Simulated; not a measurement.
Given:

MgGeN2:
```
MgGeN2
1.0
    5.50159     0.00000     0.00000
    0.00000     6.62456     0.00000
    0.00000     0.00000     5.17693
Mg Ge N
4 4 8
Cartesian
  3.21594   5.80789   5.17597
  2.28565   0.81667   2.58751
  5.03644   2.49561   2.58751
  0.46515   4.12895   5.17597
  0.40470   0.83385   0.03792
  5.09689   5.79071   2.62639
  2.34609   4.14612   2.62639
  3.15550   2.47843   0.03792
  3.30187   5.67243   2.09936
  2.19972   0.95213   4.68783
  4.95052   2.36015   4.68783
  0.55108   4.26441   2.09936
  3.07918   2.60459   1.90168
  2.42241   4.01996   4.49015
  5.17320   5.91687   4.49015
  0.32839   0.70768   1.90168
```

This is the PBEsol-relaxed structure. Cartesian axes are those of the cell as given.

All from DFT-PBEsol with PAW potentials, unless another level is named. Predict the Hill bulk and shear moduli.

155 and 83.9 GPa.

Next, the piezoelectric stress constants (proper, relaxed ions, C/m²)?

e15 = -0.44, e24 = -0.32, e31 = -0.51, e32 = -0.67, e33 = 1.28.

Give the highest zone-centre frequency (without LO–TO term).

772 cm⁻¹.

Space group Pna2_1. Symmetry was held in the PBEsol relaxation. Signs of piezoelectric constants follow the polarity of the cell as given.

Potentials: the later of the program's two PAW sets.
